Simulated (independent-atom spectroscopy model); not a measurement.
LiCa₃Fe₅Sn₃O₁₆: electron backscattering and penetration

Material: LiCa₃Fe₅Sn₃O₁₆, density 5.176 g/cm³ (from a DFT-relaxed cell). Monte Carlo simulation with 6000 electron tracks, free-atom Dirac elastic cross sections and the Joy-Luo stopping power; no straggling, secondaries or channelling.

Input settings:

```yaml
task: "sem"
elements: ["Li", "Ca", "Fe", "Sn", "O"]
counts: [1, 3, 5, 3, 16]
density: 5.176   # g/cm^3
beam_energy: [2, 30, 50]   # keV
tilt: 45   # deg
```

Beam tilt 45° from the normal.

```
beam (keV)  backscatter coefficient  mean exit energy / beam energy  depth holding 99 % of tracks (nm)  median deposition depth (nm)  radius holding 90 % of exits (nm)
         2                     0.35                            0.68                                 41                            11                                 24
        30                     0.39                            0.72                               3300                           930                               2100
        50                     0.39                            0.73                               7700                          2300                               4900
```

Run: 2.5 s of CPU time on 1 thread of Intel(R) Xeon(R) Processor @ 2.60GHz (shared host), peak memory 0.87 GiB.
